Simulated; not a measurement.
One stationary structure of Ti3Si. Space group Fm-3m (No. 225), AFLOW prototype AB3_cF16_225_a_bc (D0_3, as in BiF3). All values below come from r2SCAN (plane waves to 500 eV, PAW, scalar-relativistic).

```cif
data_SiTi3
_chemical_formula_sum 'Si1 Ti3'
_space_group_name_H-M_alt 'P 1'
_space_group_IT_number 1
_cell_length_a 4.42442
_cell_length_b 4.42442
_cell_length_c 4.42442
_cell_angle_alpha 60.000
_cell_angle_beta 60.000
_cell_angle_gamma 60.000
loop_
_space_group_symop_operation_xyz
  'x, y, z'
loop_
_atom_site_label
_atom_site_type_symbol
_atom_site_fract_x
_atom_site_fract_y
_atom_site_fract_z
_atom_site_occupancy
Si1 Si 0.00000 0.00000 0.00000 1
Ti1 Ti 0.50000 0.50000 0.50000 1
Ti2 Ti 0.25000 0.25000 0.25000 1
Ti3 Ti 0.75000 0.75000 0.75000 1
```

```json
{
 "volume_per_atom": "15.31 Å³",
 "band_gap": "zero (metallic)",
 "Density of states at the Fermi level": "about 1.7 states/eV/atom (0.05 eV Fermi–Dirac broadening, 13×13×13 k-mesh)",
 "shortest_distances": "Ti–Ti 2.71 Å; Si–Ti 2.71 Å",
 "k-mesh": "13×13×13"
}
```

No spin polarisation in the result.

The run could not lose the symmetry of its start.

All atoms sit on sites fixed by symmetry, so only the cell could relax.

The first start was generated by placing the elements on the sites of a structure type. Materials Project lists a structure of Ti3Si in the same space group, Fm-3m (No. 225); the sites were not compared with it, nor with measured phases.
